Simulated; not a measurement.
Q: O (α-O2, C2/m) is relaxed with plane-wave PAW r²SCAN. What lattice parameters of the conventional cell result?

A: a = 5.852 Å, b = 3.441 Å, c = 4.406 Å, β = 121.5°.

Q: Give the free coordinates with the occupied sites.

A: In one choice of origin and axes:

```
atom  site  symmetry       x       y       z
----  ----  --------  ------  ------  ------
O       4i         m  0.0185  0.0000  0.1481
```

Q: Is it a metal or does it have a gap at this level?

A: A gap of 2.50 eV, indirect.

The cell was relaxed with r²SCAN under the symmetry of its start. Spin order of the final state: ferromagnetic, the first of 5 collinear starts compared on coarse meshes, and not the lowest: an antiferromagnetic one came out lower by less than 1 meV/atom, which was taken as a tie. Its gap on the coarse mesh was wider, 2.77 eV against 2.51 eV for the ferromagnet. The other three starts lost their moments and ended higher. Textbook magnetic order: antiferromagnetic. The substance is a gas or liquid at ambient conditions; this is its low-temperature solid. Other orbital occupations within this spin state were not tried. No Hubbard U is applied. A crystal of weakly bound units computed without a dispersion correction: the cell and the soft elastic constants depend strongly on that.

Potentials: the later of the program's two PAW sets.
